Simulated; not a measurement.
CaO (rock salt)

```xyz
4
Lattice="0.0000 4.7078 4.7078 2.3539 0.0000 2.3539 2.3539 2.3539 0.0000" Properties=species:S:1:pos:R:3 pbc="T T T"
Ca     0.0000     0.0000     0.0000
Ca     2.3539     2.3539     4.7078
O      2.3539     2.3539     2.3539
O      2.3539     4.7078     4.7078
```

A phonon eigenvector at L = (0.5, 0.0, 0.0) is frozen into this cell: atom i moves by Q times the vector below, so Q is the largest atomic displacement, in Å. The cell is held. (q is in reciprocal vectors of the primitive cell; the cell shown is doubled to hold the pattern.)

| atom | x | y | z |
|---|---|---|---|
| O3 | 0.577 | -0.577 | -0.577 |
| O4 | -0.577 | 0.577 | 0.577 |

Atoms not listed stay in place.

Method: LDA (plane waves to 420 eV, PAW, scalar-relativistic). k mesh 6×12×12 (Γ-centred), Fermi-Dirac smearing 0.05 eV. Energies are smeared free energies. CaO was relaxed with its symmetry unable to fall. The relaxation of CaO began in Cmce and ended in this group. ΔE is measured from the undisplaced structure.

Problem. Give the computed ΔE (meV/cell) at Q (Å) = -0.180, -0.150, -0.090, 0.150, 0.180.

Solution. 
```json
[
 {"Q (Å)": "-0.180", "ΔE (meV/cell)": "449"},
 {"Q (Å)": "-0.150", "ΔE (meV/cell)": "312"},
 {"Q (Å)": "-0.090", "ΔE (meV/cell)": "113"},
 {"Q (Å)": "0.150", "ΔE (meV/cell)": "312"},
 {"Q (Å)": "0.180", "ΔE (meV/cell)": "449"}
]
```

(A displaced cell: forces are minus the slopes of the energy, force constants its curvatures, and phonons follow from these.)
